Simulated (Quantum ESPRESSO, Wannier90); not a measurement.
**Wannierisation of Mo2N (anti-anatase)**

```
begin unit_cell_cart
ang
    4.2555700000    0.0000000000    0.0000000000
    0.0000000000    4.2555700000    0.0000000000
   -2.1277850000   -2.1277850000    3.9750900000
end unit_cell_cart
begin atoms_frac
Mo   0.4869600000 -0.0130400000 -0.0260800000
Mo   0.2369600000  0.2369600000  0.4739200000
Mo  -0.2369600000 -0.2369600000 -0.4739200000
Mo   0.0130400000 -0.4869600000  0.0260800000
N   -0.2500000000  0.2500000000  0.5000000000
N    0.5000000000  0.5000000000  0.0000000000
end atoms_frac
```

Materials Project entry mp-27953; symmetrised, unrelaxed at this level. COD (Crystallography Open Database) has an entry of this formula and space group (matched by these alone). Level: PBE, no spin polarisation, no spin-orbit coupling; pw.x of Quantum ESPRESSO at 68 Ry with PseudoDojo potentials, 6×6×6 k-points, Wannier90. Density: 8×8×8 mesh, cold smearing 0.01 Ry.

A tight-binding model is made by disentanglement and projection with no localisation steps (num_iter = 0), so the 26 orbitals stay atom-like: hydrogen-like Mo: d; N: p, axes along x, y, z; frozen window up to 1.50 eV relative to the Fermi level. It follows pw.x to 3.7 meV rms for states up to 1.0 eV relative to the Fermi level. Matrix elements depend on this choice of orbitals and windows.

Problem. What are the on-site energies relative to the Fermi level, and how fast do the hoppings decay?

Solution. 
```
atom  orbitals  energy (eV)
----  --------  -----------
Mo1        dz2         0.06
Mo1        dxz        -0.80
Mo1        dyz        -0.94
Mo1     dx2-y2        -0.51
Mo1        dxy        -0.82
Mo2        dz2         0.06
Mo2        dxz        -0.94
Mo2        dyz        -0.80
Mo2     dx2-y2        -0.51
Mo2        dxy        -0.82
Mo3        dz2         0.06
Mo3        dxz        -0.80
Mo3        dyz        -0.94
Mo3     dx2-y2        -0.51
Mo3        dxy        -0.82
Mo4        dz2         0.06
Mo4        dxz        -0.94
Mo4        dyz        -0.80
Mo4     dx2-y2        -0.51
Mo4        dxy        -0.82
N5          pz        -3.97
N5       px py        -4.27
N6          pz        -3.97
N6       px py        -4.27
```

```tsv
distance of the centres (Å)	largest modulus (eV)
2–3	2.4
3–4	0.72
4–5	0.32
5–6	0.18
6–7	0.069
7–8	0.052
8–9	0.030
9–10	0.013
10–11	0.0099
```
